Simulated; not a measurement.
**Computed properties of TaMo**

TaMo:
```
TaMo
1.0
    0.00000     2.65567     2.65567
    2.65567     0.00000     2.65567
    2.65567     2.65567     0.00000
Ta Mo
1 1
Cartesian
  0.00000   0.00000   0.00000
  2.65567   2.65567   2.65567
```

Space group Fm-3m (No. 225), rock salt; conventional cell a = b = c = 5.3113 Å, α = β = γ = 90.00°.

Method: the unnamed program at the r²SCAN level (PAW). The cell and atoms are relaxed at this level. Other levels are named where they apply.

Cell and energy:

Volume per atom: 18.73 Å³
Density: 12.27 g/cm³
Formation energy from the elements (no fitted shifts): 103 kJ/mol of atoms

Electronic structure:

- Electronic character = metallic (no gap)
- Density of states at the Fermi level = 0.44 states/eV per atom (mean over ±0.08 eV)
- Gap with spin–orbit coupling = none (metallic)

Mechanics:

- Bulk modulus (Birch–Murnaghan fit) = 177 GPa
- Pressure derivative B′ = 3.8
- Elastic constants (relaxed ions, GPa) = C11 = 442, C12 = 41.2, C44 = -119
- Mechanical stability = unstable (C has a negative eigenvalue)

Charges:

- Bader charges = Ta +0.54, Mo -0.54 e

The start of the workflow was typed in or built on a structure type; neither database checked (COD, Materials Project) lists it. Rock-salt TaMo is a hypothetical cell; Ta and Mo are known to mix as a bcc solid solution. The r²SCAN relaxation kept the symmetry of its start. No spin polarisation was allowed. Its formation energy is positive at this level, so it is unstable against the elements, and the negative C44 means that it isn't metastable either: a shear lowers its energy. As this level gives no gap, shear constants depend on the k-mesh and smearing (Fermi–Dirac, 0.1 eV here). The references are the lowest solids computed at this level, not always the standard phases. Scalar-relativistic: spin–orbit coupling is off unless named, which matters more the heavier the elements.

Potentials: the earlier of the program's two PAW sets. The files were generated under PBE; for other functionals the program regenerates the frozen cores, and for LDA and PBEsol the local potential too.
